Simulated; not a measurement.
# Property card for two-dimensional C2H

C2H:
```
C2H
1.0
    2.51757     0.00000     0.00000
   -1.25879     2.18028     0.00000
    0.00000     0.00000    36.00000
C H
4 2
Cartesian
  1.25879   0.72676  16.73763
  0.00000   0.00000  17.22368
  0.00000   0.00000  18.77632
  0.00000   1.45352  19.26237
  1.25879   0.72676  15.63568
  0.00000   1.45352  20.36432
```
The layer is periodic in x and y and isolated along z.

Method: r²SCAN+D4 in a plane-wave PAW code. Lattice and atoms are relaxed at this level; other levels are named.

**Structure**

```json
{
  "In-plane lattice": "a = 2.518 Å",
  "distance_between_the_outermost_nuclei": "4.73 Å"
}
```

**Electronic structure**

```json
{
 "band_gap": "3.47 eV (direct)",
 "valence_band_maximum": "at Γ",
 "conduction_band_minimum": "at Γ",
 "Ionisation potential (Kohn–Sham)": "4.15 eV",
 "Electron affinity (Kohn–Sham)": "0.68 eV",
 "Electron effective mass, in the valley at Γ": "1.0 mₑ",
 "Hole effective mass, in the valley at Γ": "band 1: 0.72 mₑ; band 2: 0.26 mₑ",
 "HSE06 gap on the r²SCAN+D4 cell": "3.83 eV",
 "HSE06 ionisation potential": "4.64 eV"
}
```

Space group P-3m1 (diamond (111) sheet of 2 bilayers). The layer was typed in or built on a layer type; whether it exists free-standing was not checked. The r²SCAN+D4 relaxation kept the symmetry of its start; whether a distortion lowers the energy is not shown.

Potentials: the later of the program's two PAW sets.
